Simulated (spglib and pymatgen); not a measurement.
A powder of CaAlSiH is trigonal.

Simulated powder pattern, Cu Kα, λ = 1.54184 Å (kinematic, ideal powder, no thermal factors, no anomalous dispersion; the 18 strongest lines at most, above 1 %, up to 2θ = 90°):

```
2θ (°)  I/Imax (%)
------  ----------
18.89          1.3
24.81          3.4
31.37          100
38.32           14
43.69           38
46.19          8.5
54.77           18
59.49           21
64.97           11
65.46          2.8
72.55           15
80.26          5.7
81.60          5.5
82.05          3.4
87.36          3.5
```

Index the lines and give the lattice centring and cell parameters.

Centring P, a = b = 4.143 Å, c = 4.698 Å, α = β = 90.00°, γ = 120.00°. Lines: 18.89° (0001), 24.81° (1 0 -1 0), 31.37° (1 0 -1 1)+(0 1 -1 1), 38.32° (0002), 43.69° (1 1 -2 0), 46.19° (0 1 -1 2)+(1 0 -1 2), 54.77° (0 2 -2 1)+(2 0 -2 1), 59.49° (1 1 -2 2), 64.97° (1 0 -1 3)+(0 1 -1 3), 65.46° (2 0 -2 2)+(0 2 -2 2), 72.55° (2 1 -3 1)+(1 2 -3 1), 80.26° (3 0 -3 0), 81.60° (0 2 -2 3)+(2 0 -2 3), 82.05° (1 2 -3 2)+(0004), 87.36° (0 1 -1 4)+(1 0 -1 4). The structure behind the pattern has space group P3m1 (No. 156); the lines alone need not fix it.

Structure: Materials Project mp-568177, relaxed with DFT. By spglib and pymatgen, symprec 0.01 Å.
